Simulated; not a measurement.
**How far is this MnCu5 from the hull?**

Method: DFT PBE, scalar-relativistic, plane waves, PAW. Settings: cutoff 420 eV, Γ-centred meshes spaced at most about 0.3 Å⁻¹, and about 0.25 Å⁻¹ or finer for metals (2π included), Gaussian smearing. Spin is collinear.

Formation energies are uncorrected and refer to the elements' standard structures at the same level.

These are static total energies at zero pressure. Another magnetic order may lie lower.

The competitors are the elements and 3 reference phases of this chemical system (from databases or known types: Mn4Cu, MnCu, MnCu3), relaxed at the same level; other known phases may be missing.

The candidate was reached from: Mn and Cu ordered on hcp sites.

```yaml
crystal:
  lattice:
    - [2.56192, 0.00000, 0.00000]
    - [-1.28096, 2.21869, 0.00000]
    - [0.00000, 0.00000, 12.72228]
  atoms:
    - { symbol: Mn, position: [0.00000, 0.00000, 0.00000] }
    - { symbol: Cu, position: [0.33333, 0.66667, 0.16841] }
    - { symbol: Cu, position: [0.33333, 0.66667, 0.50000] }
    - { symbol: Cu, position: [0.33333, 0.66667, 0.83159] }
    - { symbol: Cu, position: [0.00000, 0.00000, 0.33496] }
    - { symbol: Cu, position: [0.00000, 0.00000, 0.66504] }
```

Task: Where does it stand against these competitors?

Result: Not stable. Its formation energy is 0.101 eV/atom. The lowest competing mixture at this composition is this:

```
phase  space group   source  share of atoms  ΔE_f (eV/atom)
   Mn            -  element          0.1667           0.000
   Cu            -  element          0.8333         -0.0001
```

The lowest database cell of Cu (-0.0001) lies slightly below the reference, hence the non-zero entry.

The mixture lies at 0.000 eV/atom, and the candidate lies 101 meV/atom above it. The candidate matches no cell in the subsets of the Crystallography Open Database and the Materials Project at hand. It is metastable at best. Whether it is a true minimum wasn't tested by phonons. It carries parallel moments up to 2.4 μB.
